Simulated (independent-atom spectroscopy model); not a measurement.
Simulated: specular X-ray reflectivity by Parratt recursion with Névot-Croce roughness and Henke factors; no beam divergence or background; θ is the grazing angle of incidence, not 2θ. Photon energy 8047.8 eV (λ = 1.5406 Å).

Q: A film of ZrO₂ lies on Si (density 2.33 g/cm³, roughness 0.12 nm). What thickness, density and surface roughness give this curve?

(θ (°), log₁₀ R): (0.100, -0.01), (0.150, -0.02), (0.200, -0.03), (0.250, -0.15), (0.300, -0.31), (0.350, -0.53), (0.400, -0.82), (0.450, -1.21), (0.500, -1.72), (0.550, -2.41), (0.600, -2.84), (0.650, -2.53), (0.700, -2.35), (0.750, -2.32), (0.800, -2.39), (0.850, -2.56), (0.900, -2.82), (0.950, -3.22), (1.000, -3.81), (1.050, -4.06), (1.100, -3.65), (1.150, -3.40), (1.200, -3.30), (1.250, -3.30), (1.300, -3.40), (1.350, -3.59), (1.400, -3.91), (1.450, -4.43), (1.500, -5.19), (1.550, -4.71), (1.600, -4.27), (1.650, -4.06), (1.700, -3.99), (1.750, -4.02), (1.800, -4.15), (1.850, -4.37), (1.900, -4.76), (1.950, -5.52), (2.000, -6.26), (2.050, -5.17), (2.100, -4.79), (2.150, -4.62), (2.200, -4.58), (2.250, -4.63), (2.300, -4.77), (2.350, -5.03), (2.400, -5.49), (2.450, -6.46), (2.500, -6.20), (2.550, -5.53)

A: The curve was made with thickness 9.02 nm, density 5.45 g/cm³ and roughness 0.39 nm. In a fit the fringe spacing fixes the thickness, the fringe contrast, and the critical angle where the film's is the higher one, the density, and the decay at high angle the roughness. Three successive clear minima on this grid, from 1.5° to 2.45°, give λ/(2Δsin θ) ≈ 9.3 nm without a refraction correction.
